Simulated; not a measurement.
KF (rock salt, space group No. 225) at seven volumes, PBE in a plane-wave PAW code, scaled uniformly. One row is withheld.

```tsv
V (Å³/atom)	P (GPa)	gap on the k-mesh (eV)
18.119	3.43	6.46
18.716	2.08	6.28
19.313	0.95	6.12
19.911	0.00	5.96
20.508	-0.80	5.82
21.105	?	?
21.703	-2.03	5.55
```

Q: Fit the shown pressures and predict the withheld one.

A: P = (3/2)B₀(x^(7/2) − x^(5/2))[1 + (3/4)(B′ − 4)(x − 1)] with x = (V₀/V)^(2/3). Least squares on the six rows gives V₀ = 19.910 Å³/atom, B₀ = 29.0 GPa, B′ = 4.82. At V = 21.105, x = 0.9619 and P = -1.47 GPa. The run itself gave -1.47 GPa.

Q: Do the same for the gap.

A: A parabola in y = ln(V/V₀) gives E_g = 5.96 + (-5.0)y + (3)y² eV; at y = 0.0583 that is 5.68 eV. The run gave 5.68 eV.

Space group Fm-3m (rock salt). The cell was relaxed with PBE under the symmetry of its start.

Potentials: the later of the program's two PAW sets.
